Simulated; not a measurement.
Two-dimensional Sn, first-principles data

Sn:
```
CELL_PARAMETERS angstrom
      3.11645     0.00000     0.00000
     -1.55822     2.69892     0.00000
      0.00000     0.00000    26.00000
ATOMIC_POSITIONS crystal
  Sn 0.00000 0.00000 0.50000
```
The layer is periodic in x and y and isolated along z.

Method: r²SCAN+D4 (plane waves, PAW). Lattice and atoms are relaxed at this level; other levels are named.

Structure:

```yaml
In-plane lattice: a = 3.116 Å
distance_between_the_outermost_nuclei: 0.00 Å
```

Electronic structure:

```yaml
electronic_character: metallic
work_function: 4.40 eV
Gap with spin–orbit coupling: none
```

Space group P6/mmm (flat triangular-type). The layer was typed in or built on a layer type; whether it exists free-standing was not checked. It is flat by the symmetry kept. The r²SCAN+D4 relaxation kept the symmetry of its start; its stability against distortions is not shown here. The pairwise dispersion correction was not fitted to metals. Spin–orbit coupling is left out wherever it is not named.

Potentials: the later of the program's two PAW sets.
